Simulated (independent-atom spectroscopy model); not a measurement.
## X-ray reflectivity of Ag / W / Bi₂Se₃ / AlAs / SiC

Model calculation of the specular X-ray reflectivity by Parratt recursion with Névot-Croce roughness and Henke factors; no beam divergence or background; θ is the grazing angle of incidence, not 2θ. Photon energy 6930.3 eV; layers from the top.

```
 layer  density (g/cm³)  thickness (nm)  roughness of its top (nm)
    Ag             9.73             2.3                       0.32
     W            18.72            16.1                       0.14
Bi₂Se₃             6.52            54.9                       0.77
  AlAs             3.62            2.55                       0.28
   SiC             3.21       substrate                       0.54
```

(θ (°), log₁₀ R): (0.070, -0.01), (0.090, -0.02), (0.110, -0.02), (0.130, -0.02), (0.150, -0.03), (0.170, -0.03), (0.190, -0.03), (0.210, -0.04), (0.230, -0.04), (0.250, -0.05), (0.270, -0.05), (0.290, -0.06), (0.310, -0.06), (0.330, -0.07), (0.350, -0.07), (0.370, -0.08), (0.390, -0.09), (0.410, -0.09), (0.430, -0.10), (0.450, -0.11), (0.470, -0.12), (0.490, -0.13), (0.510, -0.15), (0.530, -0.17), (0.550, -0.19), (0.570, -0.22), (0.590, -0.26), (0.610, -0.32), (0.630, -0.41), (0.650, -0.56), (0.670, -0.79), (0.690, -1.09), (0.710, -1.22), (0.730, -1.20), (0.750, -1.15), (0.770, -1.20), (0.790, -1.36), (0.810, -1.55), (0.830, -1.87), (0.850, -2.42)

The reflectivity stays below one half from 0.61° on. Away from its ends the grid shows 1 minimum deeper than 0.02 in log₁₀ R, and log₁₀ R is -2.4 at 0.85°. Above the critical angle this step would barely resolve the fastest fringes.
